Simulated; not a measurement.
**AcS, relaxed from a wurtzite start to space group P6_3/mmc (read at 0.02 Å)**

The computed numbers are results of PBEsol, scalar-relativistic (no spin polarisation) in a plane-wave PAW code at 600 eV, Γ-centred 8×8×6 mesh, 0.05 eV Gaussian smearing. The datasets are the program's generated set soft_2.

```
Ac S
1.0
     5.06433    0.00000    0.00000
    -2.53216    4.38583    0.00000
     0.00000    0.00000    5.98893
Ac S
2 2
Cartesian
  2.5322 1.4619 0.3749
  0.0000 2.9239 3.3694
  2.5322 1.4619 3.3694
  0.0000 2.9239 0.3749
```

The structure was built from a prototype; whether the compound forms in it isn't claimed.

The cell has space group P6_3/mmc (read at 0.01 Å). In it the stress is 0.00, 0.00, 0.01, 0.00, 0.00, 0.00 GPa and the largest force component 0.000 eV/Å. Each change below starts from this cell, without further relaxation. Stress is in GPa, positive in compression, in the order xx, yy, zz, yz, xz, xy; energies are counted from the cell above and are free energies with the smearing's entropy, which match forces and stress in a metal.

Problem. One atom was moved along a Cartesian axis, and these forces appeared. Which atom, and about how far?
```
atom  Fx (eV/Å)      Fy     Fz
 Ac1      0.095  -0.002  0.000
 Ac2      0.014   0.000  0.000
  S3      0.000   0.000  0.000
  S4     -0.109   0.002  0.000
```

Solution. Atom 4 (S) is moved by 0.02 Å along x; the energy changes by 1.1 meV per cell.

Problem. What stress follows from an engineering strain of 3 % in zz, atoms carried along?

Solution. -0.60, -0.60, -4.18, 0.00, 0.00, 0.00 GPa; the energy changes by 54.8 meV per cell.
The change of the stress over the strain gives a clamped-atom stiffness of about 140 GPa for this component, a secant value that lies under the elastic constant in tension and over it in compression, by several per cent for each per cent of strain.
In a harmonic crystal the energy would rise by V(½Cε² − σ₀ε), with σ₀ the stress of the unstrained cell, = 52.0 meV, close to the run's value; the rest has the sign of the anharmonic part, which a secant stiffness overstates.

For elements this heavy, spin–orbit coupling would shift levels and gaps; it isn't included here.

Time and hardware: 3 timed runs behind this (PBEsol single point; inputs of 4 atoms) took 4.2 to 22 s of wall time each, on 4 threads of Intel Xeon Platinum 8375C (Ice Lake). Launch command: `dft run input.yaml --threads 4 --pin off --max-ram 4096MiB --backend cpu --events-out ev --progress --plain --runs-dir out`. The hosts were shared with other jobs. The program was a development build.
